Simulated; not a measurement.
HfO2, DFT, LDA, all-electron PAW with datasets made for the crystal, scalar-relativistic, run on 1 thread of Arm Neoverse V2 on a shared host.

The geometry is COD entry 9009016, unchecked; take it as a test cell. The listed cell was then made from it by scaling, straining or moving an atom.

Command: `dft run input.yaml --threads 1 --pin off --max-ram 6144MiB --backend cpu --events-out ev --progress --plain --runs-dir out`

```yaml
crystal:
  lattice:
    - [0.0, 2.5575, 2.634225]
    - [2.5575, 0.0, 2.634225]
    - [2.5575, 2.5575, 0.0]
  atoms:
    - { symbol: Hf, position: [0.0, 0.0, 0.0] }
    - { symbol: O, position: [0.25, 0.25, 0.25] }
    - { symbol: O, position: [0.75, 0.75, 0.75] }
kpoints:
  mp_grid: { grid: [9, 9, 9] }
scf:
  occupations: { method: fermi_dirac, width: 0.01 }
hamiltonian:
  xc: lda
  pseudopotentials: { kind: all_electron, datasets: crystal }
output:
  forces: true
  stress: true
  eigenvalues: true
  efg: { contact_densities: true }
```

Q: How large is the problem that the program sets up?

A: 75 irreducible k-points, 733 plane waves at Γ, 23 bands.

Q: About how long does it take, and how much memory does it use?

A: 15 s of wall time for 10 SCF iterations, with a peak of 0.66 GiB. Times on shared machines scatter by tens of per cent.

Q: And the same cell and mesh by PAW with the default files, asked for forces, stress, eigenvalues, efg, write_density, write_potential, elf, on the same hardware?

A: 4.8 s, peak memory 0.41 GiB.
